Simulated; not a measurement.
A starting guess for NiAgO$_{2}$:

```
CELL_PARAMETERS angstrom
      5.19470     0.00000     0.00000
     -2.59735     4.49874     0.00000
      0.00000     0.00000    12.31513
ATOMIC_POSITIONS crystal
  Ni 0.66667 0.33333 0.75000
  Ni 0.66667 0.33333 0.25000
  Ag 0.00000 0.33333 0.00000
  Ag 0.00000 0.66667 0.50000
  O  0.98753 0.66667 0.66806
  O  0.98753 0.32086 0.83194
  O  0.01247 0.33333 0.16806
  O  0.01247 0.67914 0.33194
  Ni 0.00000 0.00000 0.75000
  Ni 0.00000 0.00000 0.25000
  Ag 0.33333 0.00000 0.00000
  Ag 0.33333 0.33333 0.50000
  O  0.33333 0.32086 0.66806
  O  0.33333 0.01247 0.83194
  O  0.32086 0.98753 0.16806
  O  0.32086 0.33333 0.33194
  Ni 0.33333 0.66667 0.75000
  Ni 0.33333 0.66667 0.25000
  Ag 0.66667 0.66667 0.00000
  Ag 0.66667 0.00000 0.50000
  O  0.67914 0.01247 0.66806
  O  0.67914 0.66667 0.83194
  O  0.66667 0.67914 0.16806
  O  0.66667 0.98753 0.33194
```

Spin-polarised; directions of the starting spins, atom by atom: ↑ ↑ 0 0 0 0 0 0 ↑ ↑ 0 0 0 0 0 0 ↑ ↑ 0 0 0 0 0 0.

### Question
What pressure and largest force component does the unnamed program at the r²SCAN level (PAW) find here?

### Answer
-8.7 GPa and 0.76 eV/Å.

### Question
Cell and atoms are relaxed under the start's symmetry. What changes?

### Answer
The volume shrinks by 5.6 % and the energy changes by -27 meV/atom; space group P6_322. Structure at the end of this first relaxation, on a coarse k-mesh:
```
CELL_PARAMETERS angstrom
      5.06442     0.00000     0.00000
     -2.53221     4.38592     0.00000
      0.00000     0.00000    12.22606
ATOMIC_POSITIONS crystal
  Ni 0.66667 0.33333 0.75000
  Ni 0.66667 0.33333 0.25000
  Ag 0.00000 0.33499 0.00000
  Ag 0.00000 0.66501 0.50000
  O  0.98499 0.65913 0.67013
  O  0.98499 0.32587 0.82987
  O  0.01501 0.34087 0.17013
  O  0.01501 0.67413 0.32987
  Ni 0.00000 0.00000 0.75000
  Ni 0.00000 0.00000 0.25000
  Ag 0.33499 0.00000 0.00000
  Ag 0.33499 0.33499 0.50000
  O  0.34087 0.32587 0.67013
  O  0.34087 0.01501 0.82987
  O  0.32587 0.98499 0.17013
  O  0.32587 0.34087 0.32987
  Ni 0.33333 0.66667 0.75000
  Ni 0.33333 0.66667 0.25000
  Ag 0.66501 0.66501 0.00000
  Ag 0.66501 0.00000 0.50000
  O  0.67413 0.01501 0.67013
  O  0.67413 0.65913 0.82987
  O  0.65913 0.67413 0.17013
  O  0.65913 0.98499 0.32987
```

The start of the workflow was typed in or built on a structure type; the Crystallography Open Database copy checked does not list it. COD files the formula under space group No. 166. Its standing as an ambient phase is unchecked. The cell lies within 0.15 Å of space group P6_3/mmc, but the start's oxygens were already displaced from that symmetry, and the relaxed cell has three kinds of Ni site with unequal moments (about 0.4, 1.0 and 1.4 μB). The cell was relaxed with r²SCAN under the symmetry of its start; its stability against distortions is not shown here. The runs shown start from the spins given; the last run of the workflow is ferromagnetic, chosen from 2 collinear starts compared on coarse meshes (ties went to the first, and starts can fall back to one state), not a proven ground state. No Hubbard U is applied.

Potentials: the later of the program's two PAW sets.
